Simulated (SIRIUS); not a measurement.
Consider a self-consistent single point of SrTiO₃ (Pm-3m, 5 atoms in the cell; from Materials Project mp-5229, changed as shown).

```xyz
5
Lattice="3.8183 0.0000 0.0000 0.0000 3.8183 0.0000 0.0000 0.0000 3.8183" Properties=species:S:1:pos:R:3 pbc="T T T"
Sr     0.0000     0.0000     0.0000
Ti     1.9092     1.9092     1.9092
O      1.9092     0.0000     1.9092
O      0.0000     1.9092     1.9092
O      1.9092     1.9092     0.0000
```

Computed with LDA (PW92), PseudoDojo 0.4 standard norm-conserving LDA (tails mended) pseudopotentials (plane waves; SIRIUS 7.12.0).

SIRIUS settings:

| setting | value |
|---|---|
| parameters.ngridk | 6 6 6 |
| parameters.xc_functionals | [XC_LDA_X, XC_LDA_C_PW] |
| parameters.gk_cutoff | 9.165 1/bohr |
| parameters.pw_cutoff | 18.331 1/bohr |
| parameters.smearing | fermi_dirac |
| parameters.smearing_width | 0.000367493 Ha |
| potentials | PseudoDojo 0.4 standard norm-conserving LDA (tails mended) pseudopotentials |
| parameters.electronic_structure_method | pseudopotential |
| parameters.num_bands | 24 |
| parameters.num_mag_dims | 0 |
| parameters.num_dft_iter | 100 |
| parameters.energy_tol | 1e-07 Ha |
| parameters.density_tol | 1e-06 |
| mixer.type | broyden2 |
| mixer.beta | 0.3 |
| mixer.use_hartree | false |

Q: Estimate, at this level of theory: gap on the k-point mesh and pressure.

A: The run gave:

Gap on the k-point mesh: 1.92 eV
Pressure: 5.65 GPa

The gap is read on the k-point mesh of the run and can differ from the gap over the whole zone at this level.

For comparison: a first run was changed to give this one (lattice scaled by 0.98), and from it to this one the free energy falls by 3.0 meV/atom, the pressure goes from -6.44 to 5.65 GPa and the gap on the mesh goes from 1.820 to 1.923 eV.

The structure comes from a collection of computed structures, made at another level of theory; the collection holds predicted forms beside known ones. Its lattice was then scaled.

Cost on one core: about 80 core-seconds (a rough figure).

“Tails mended”: in these copies of the files the far tail of each local potential was reset to the Coulomb form.
